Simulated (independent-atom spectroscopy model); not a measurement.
## X-ray reflectivity of CaF₂ / SiC

Calculated: specular X-ray reflectivity by Parratt recursion with Névot-Croce roughness and Henke factors; no beam divergence or background; θ is the grazing angle of incidence, not 2θ. Photon energy 6930.3 eV; layers from the top.

```csv
layer,density (g/cm³),thickness (nm),roughness of its top (nm)
CaF₂,3.15,5.03,0.69
SiC,3.21,substrate,0.16
```

(θ (°), log₁₀ R): (0.100, -0.01), (0.150, -0.02), (0.200, -0.03), (0.250, -0.05), (0.300, -0.15), (0.350, -1.05), (0.400, -1.48), (0.450, -1.80), (0.500, -2.06), (0.550, -2.27), (0.600, -2.45), (0.650, -2.62), (0.700, -2.76), (0.750, -2.90), (0.800, -3.02), (0.850, -3.14), (0.900, -3.26), (0.950, -3.38), (1.000, -3.51), (1.050, -3.63), (1.100, -3.76), (1.150, -3.89), (1.200, -4.02), (1.250, -4.16), (1.300, -4.29), (1.350, -4.43), (1.400, -4.56), (1.450, -4.68), (1.500, -4.79), (1.550, -4.89), (1.600, -4.97), (1.650, -5.05), (1.700, -5.11), (1.750, -5.18), (1.800, -5.24), (1.850, -5.31), (1.900, -5.39), (1.950, -5.48), (2.000, -5.57), (2.050, -5.68)

The reflectivity stays below one half from 0.35° on. Away from its ends the grid shows no minima deeper than 0.02 in log₁₀ R, and log₁₀ R is -5.7 at 2.05°.
